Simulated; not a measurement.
An input:

Input:
```yaml
crystal:
  lattice:
    - [0.0, 1.95717, 1.95717]
    - [1.95717, 0.0, 1.95717]
    - [1.95717, 1.95717, 0.0]
  atoms:
    - { symbol: B, position: [0.0, 0.0, 0.0] }
    - { symbol: B, position: [0.25, 0.25, 0.25] }
kpoints:
  mp_grid: { grid: [10, 10, 10] }
basis: { xc_grid: 2 }
hamiltonian:
  xc: pbe
  pseudopotentials: { kind: paw }
scf:
  occupations: { method: gaussian, width: 0.05 }
relax:
  f_tol: 0.02
  max_steps: 150
  cell: {}
output: { eigenvalues: true }
```

Problem. How many symmetry operations and irreducible k-points will the run report?

Solution. 48 operations, 47 of 1000 k-points.

Problem. With a cutoff of 420 eV, how many plane waves at Γ in the starting cell, before it relaxes?

Solution. 283. The relaxed cell is larger and has 331.

It took very roughly 4 core-seconds on shared server cores.

Space group Fd-3m (diamond). The start of the workflow was typed in or built on a structure type; neither database checked (COD, Materials Project) lists it. It is not the phase usual at ambient conditions (space group No. 166). Symmetry was held in the PBE relaxation; whether a distortion lowers the energy is not shown.

Potentials: the later of the program's two PAW sets.

The program is a plane-wave DFT code.
